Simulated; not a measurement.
BaAlSiH in space group P3m1 (No. 156; Ba on 1a, Al on 1c, Si on 1b, H on 1c) at seven volumes, the unnamed program at the PBE level (PAW), shape and atoms relaxed at each. One row is withheld.

| V (Å³/atom) | P (GPa) |
|---|---|
| 19.264 | 5.22 |
| 19.899 | 3.23 |
| 20.534 | 1.50 |
| 21.169 | 0.00 |
| 21.805 | ? |
| 22.440 | -2.43 |
| 23.075 | -3.41 |

Problem. Fit the shown pressures and predict the withheld one.

Solution. P = (3/2)B₀(x^(7/2) − x^(5/2))[1 + (3/4)(B′ − 4)(x − 1)] with x = (V₀/V)^(2/3). Least squares on the six rows gives V₀ = 21.170 Å³/atom, B₀ = 46.5 GPa, B′ = 3.71. At V = 21.805, x = 0.9805 and P = -1.30 GPa. The run itself gave -1.31 GPa.

The workflow started from a Materials Project entry (that database holds measured and hypothetical structures alike); the Crystallography Open Database copy checked does not list it. Whether it is the stable phase at ambient conditions was not checked. The PBE relaxation kept the symmetry of its start; its stability against distortions is not shown here. Spin–orbit coupling is left out wherever it is not named.

Potentials: the later of the program's two PAW sets.
